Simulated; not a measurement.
# Fermi surface of ThSb (Fm-3m)

```xyz
2
Lattice="0.0000 3.1590 3.1590 3.1590 0.0000 3.1590 3.1590 3.1590 0.0000" Properties=species:S:1:pos:R:3 pbc="T T T"
Th    0.0000    0.0000    0.0000
Sb    3.1590    3.1590    3.1590
```

Level of theory, where no other is named: LDA, all-electron LAPW, scalar-relativistic. k mesh 10×10×10, fine mesh 16×16×16, Fermi-Dirac smearing of 0.100 eV, basis error target 1 meV/atom. The lattice is the database's; the atoms were relaxed by PAW. The structure is one entry of a database and needn't be the stable phase.

Levels and slopes are solved on a 16×16×16 mesh, and each state is taken as quadratic over its cell.

(1) What is the density of states at the Fermi level, and which bare Sommerfeld coefficient follows?

(2) What Drude plasma energy and σ/τ do the band velocities give?

(3) Which bands cross the Fermi level, and what do they carry?

(4) Map the plane k₃ = 1/2 of the mesh: how many bands lie under the Fermi level at each point, counted from the least on the plane?

(5) On PAW files the program sums the optical response inside the mesh cells, interband lines and its own Drude term. Where does ε₁ rise through zero (a sharp plasmon if ε₂ is small there), and how much light is reflected?

(6) What does PAW give for the same cell?

Results:

(1) N(E_F) = 0.889 states/eV/atom (both spins), so γ = (π²/3) k_B² N(E_F) = 2.1 mJ/(mol-atom K²) without electron-phonon or spin-fluctuation enhancement.

(2) (ħω_p,α)² = (e²/ε₀VN_k) Σ_nkσ (∂E/∂k_α)² δ(E − E_F) gives ħω_p = (4.80, 4.80, 4.80) eV along x, y, z, and σ/τ = ε₀ω_p² = 4.7×10²⁰ Ω⁻¹m⁻¹s⁻¹ along x. Weighted by the density of states, the mean Fermi speed is 0.492×10⁶ m/s; the surface has an area of 11.3 Å⁻² for each spin direction.

(3) 

| band | filled part | N (states/eV/cell) | speed (10⁶ m/s) | 5th to 95th percentile | area (Å⁻²) | filling |
| --- | --- | --- | --- | --- | --- | --- |
| 1 | 0.50 | 1.73 | 0.502 | 0.06 to 0.77 | 11.3 | partly filled |

(4) k₁ runs to the right and k₂ upwards, each from −½ to ½ with 0 in the middle (the axes needn't be at right angles):
```
0000111111111000
0000111111110000
0000011111100000
1110001111000001
1111000000000011
1111100000000111
1111100000001111
1111100000001111
1111100000001111
1111000000001111
1110000000000111
1100000111100011
0000001111110000
0000011111111000
0000111111111000
0000111111111000
```

(5) 

| Quantity | Value |
| --- | --- |
| Fine mesh | 16, 16, 16 |
| Window top | 25 eV |
| Line width | 0.15 eV |
| Drude damping | 0.1 eV |
| ε₁ rises through zero at x | 1.26, 4.26, 10.74, 14.24, 24.1 eV |
| ε₂ there x | 6.03, 8.73, 0.98, 0.37, 0.31 |
| Plasma energy (x, y, z) | 4.668, 4.668, 4.668 eV |
| Reflectivity at 1 eV, x-polarised | 0.7354 |
| Reflectivity at 2 eV, x-polarised | 0.3302 |
| Reflectivity at 3 eV, x-polarised | 0.4497 |

The plasma energy here is the program's own sum at the run's smearing; it differs from the value above by up to 3 %, through mesh and smearing.

(6) N(E_F) = 0.892 states/eV/atom and ħω_p,x = 4.79 eV.

Caveats: no spin-orbit coupling on heavy atoms; these sums move with the mesh, by several per cent and more for small sheets; a band that ends within the broadening of the Fermi level adds to the totals but is left out of the table; frozen-core PAW files fitted under PBE, their cores solved anew for the functional of the run.

Run times: of two timed runs behind this (LDA band structure; inputs of 2 atoms), the shorter took 3 min of wall time and the longer 3.3 min, on one thread of Arm Neoverse V1. Launch command: `dft run input.yaml --threads 1 --pin off --max-ram 3072MiB --backend cpu --events-out ev --progress --plain --runs-dir out`. The hosts were shared, so the times are rough. The program was a development build.
